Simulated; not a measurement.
Li₂O₂:
```
CELL_PARAMETERS angstrom
      3.11735     0.00000     0.00000
     -1.55868     2.69970     0.00000
      0.00000     0.00000     7.61043
ATOMIC_POSITIONS crystal
  Li 0.00000 0.00000 0.00000
  Li 0.00000 0.00000 0.50000
  Li 0.33333 0.66667 0.25000
  Li 0.66667 0.33333 0.75000
  O  0.33333 0.66667 0.65170
  O  0.66667 0.33333 0.34830
  O  0.66667 0.33333 0.15170
  O  0.33333 0.66667 0.84830
```

Relaxed with HSE06. Special points in fractions of this cell's reciprocal vectors: Γ (0.000, 0.000, 0.000); M (0.500, 0.000, 0.000); K (0.333, 0.333, 0.000); A (0.000, 0.000, 0.500); L (0.500, 0.000, 0.500); H (0.333, 0.333, 0.500).

Problem. List the band energies nearest the valence-band maximum at these points for HSE06 (plane waves, PAW).

Solution. In eV from the valence-band maximum; about four levels below and three above (degenerate sets whole), none deeper than 8.9 eV; points with the same levels are listed once.

```
k                    below                  above
-  -----------------------  ---------------------
Γ  -0.27 -0.27 -0.01 -0.01         4.68 7.55 8.03
M  -2.38 -2.26 -1.02 -0.17         5.69 7.02 9.72
K  -1.96 -1.96 -1.71 -1.12        6.44 6.44 11.81
A  -0.14 -0.14 -0.14 -0.14    6.04 6.04 8.66 8.66
L  -2.08 -2.08 -0.58 -0.58  6.09 6.09 10.45 10.45
H  -1.66 -1.66 -1.41 -1.41  6.19 6.19 12.12 12.12
```

Space group P6_3/mmc. The workflow started from a Materials Project entry (that database holds measured and hypothetical structures alike); the Crystallography Open Database files this formula in space group No. 194, but the cells were not matched. Its standing as an ambient phase is unchecked. The HSE06 relaxation kept the symmetry of its start; its stability against distortions is not shown here. The hybrid was solved on a coarse mesh, the path and, where they were found, the r²SCAN edge points; its band edges are the extreme levels among these.

Potentials: the later of the program's two PAW sets.
